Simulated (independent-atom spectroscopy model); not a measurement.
## MoPb₂O₅: ion backscattering

Material: MoPb₂O₅, density 7.13 g/cm³ (from a cell in the Crystallography Open Database). Simulated ion backscattering from a thin film (Rutherford cross sections with L'Ecuyer screening, mean atomic weights, no energy loss or resonances); ideal resolution, and atoms about as light as the ion give no peak.

Conditions: 2 MeV ⁴He ions, scattering angle 165°.

```
energy (keV)  assignment  relative intensity  kinematic factor  cross section (b/sr)
         732           O                 2.1            0.3659                0.0757
        1697          Mo                13.2            0.8486                  2.34
        1854          Pb               100.0            0.9269                  8.85
```
